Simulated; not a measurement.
One crystal and one scan (scan of one atom of the cell) at two levels, PBE-D3(BJ) (plane waves to 420 eV, PAW, scalar-relativistic) and PBEsol-D3(BJ) (plane waves to 420 eV, PAW, scalar-relativistic), each from its own relaxed cell and on its own mesh.

The crystal is SnS$_{2}$ (CdI2 type); one Sn atom of a 6-atom cell moves by s along Cartesian z, with its periodic images.

Energies are smeared free energies. SnS2 was relaxed with its symmetry unable to fall. The PAW data are the program's earlier set. Both scans cover s from -0.260 to 0.260 Å.

```tsv
quantity	run 1	run 2
Lattice constant a (Å)	3.669	3.626
Lattice constant c (Å)	5.808	5.574
Relaxed volume (Å³/atom)	22.57	21.15
Energy at s = 0.260 Å (meV/cell)	401	421
Force along the line at s = -0.260 Å (eV/Å)	3.036	3.184
Force constant k = d²E/ds² at s = 0 (finite differences) (eV/Å²)	12.06	12.66
```

Question: Which run is which level?

Answer: Run 1 is PBE-D3(BJ), run 2 is PBEsol-D3(BJ). PBE-D3(BJ) gives the higher value for: lattice constant a; lattice constant c; relaxed volume. PBE-D3(BJ) gives the lower value for: energy at s = 0.260 Å; force along the line at s = -0.260 Å; force constant k = d²E/ds² at s = 0. Both give the same symmetry of the curve: even: the same for both signs.

(For displaced atoms, the force is minus the slope of the energy, and its curvature is a force constant, which sets phonon frequencies.)
